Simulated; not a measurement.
CuCl$_{2}$ in space group C2/m (No. 12; Cu on 2a, Cl on 4i) is relaxed with r²SCAN+D4 in a plane-wave PAW code. What lattice parameters of the conventional cell result?

a = 6.906 Å, b = 3.270 Å, c = 6.475 Å, β = 119.9°.

Give the free coordinates with the occupied sites.

In one choice of origin and axes:

```json
[
 {"atom": "Cu", "site": "2a", "symmetry": "2/m", "x": "0.0000", "y": "0.0000", "z": "0.0000"},
 {"atom": "Cl", "site": "4i", "symmetry": "m", "x": "0.0007", "y": "0.5000", "z": "0.2422"}
]
```

Is it a metal or does it have a gap at this level?

No gap at this level.

The workflow started from an entry of the Crystallography Open Database (COD). Whether it is the stable phase at ambient conditions was not checked. The cell was relaxed with r²SCAN+D4 under the symmetry of its start; whether a distortion lowers the energy is not shown. The run is not spin-polarised. Without spin polarisation and U, an open-shell compound can come out a false metal.

Potentials: the later of the program's two PAW sets.
